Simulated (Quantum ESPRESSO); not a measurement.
Field gradients of LiGaH4 from a PBE PAW density (pw.x of a modified build of Quantum ESPRESSO, JTH datasets) with the all-electron reconstruction of Petrilli and co-workers, 30 Ha, k-mesh 5×5×4 through Γ:

```yaml
crystal:
  lattice:
    - [3.18023, -3.42979, 0.00000]
    - [3.18023, 3.42979, 0.00000]
    - [0.00000, 0.00000, 6.21148]
  atoms:
    - { symbol: Li, position: [0.57888, 0.42112, 0.75000] }
    - { symbol: Li, position: [0.42112, 0.57888, 0.25000] }
    - { symbol: Ga, position: [0.17775, 0.82225, 0.75000] }
    - { symbol: Ga, position: [0.82225, 0.17775, 0.25000] }
    - { symbol: H, position: [0.32564, 0.67436, 0.54864] }
    - { symbol: H, position: [0.67436, 0.32564, 0.45136] }
    - { symbol: H, position: [0.67436, 0.32564, 0.04864] }
    - { symbol: H, position: [0.32564, 0.67436, 0.95136] }
    - { symbol: H, position: [0.84168, 0.75320, 0.75000] }
    - { symbol: H, position: [0.15832, 0.24680, 0.25000] }
    - { symbol: H, position: [0.75320, 0.84168, 0.25000] }
    - { symbol: H, position: [0.24680, 0.15832, 0.75000] }
```
The cell was made here from a computed Materials Project entry: strained by +2 % along the third axis of the standard frame and by -1 % across it, atoms relaxed (PBE without dispersion, pw.x of Quantum ESPRESSO, symmetry kept). The parent is LiGaH4 in Cmcm; whether this form has been observed was not checked. Stability against distortions was not tested.

Vzz is the sum of three terms, each taken along its main axis: the smooth valence density, the ions (nucleus and frozen core) with the augmentation charges of all other spheres, and the all-electron minus smooth density in the atom's own sphere. The split hangs on the datasets.  Cores are frozen. Against all-electron runs on small test molecules, this scheme's |Vzz| missed by −8 % on Ga, −3 to +1 % on H.

```json
[
 {"site": "Ga (atoms 3, 4)", "smooth valence density": "0.033", "ions and other spheres": "-0.027", "own sphere": "___", "Vzz (a.u.)": "___"},
 {"site": "H1 (atoms 5, 6, 7, 8)", "smooth valence density": "-0.261", "ions and other spheres": "0.370", "own sphere": "___", "Vzz (a.u.)": "___"},
 {"site": "H2 (atoms 9, 10, 11, 12)", "smooth valence density": "-0.287", "ions and other spheres": "0.404", "own sphere": "___", "Vzz (a.u.)": "___"}
]
```

Q: Fill in the missing entries.

A: 
- Ga (atoms 3, 4), own sphere: 0.392
- Ga (atoms 3, 4), Vzz (a.u.): 0.398
- H1 (atoms 5, 6, 7, 8), own sphere: 0.000
- H1 (atoms 5, 6, 7, 8), Vzz (a.u.): 0.109
- H2 (atoms 9, 10, 11, 12), own sphere: 0.000
- H2 (atoms 9, 10, 11, 12), Vzz (a.u.): 0.117
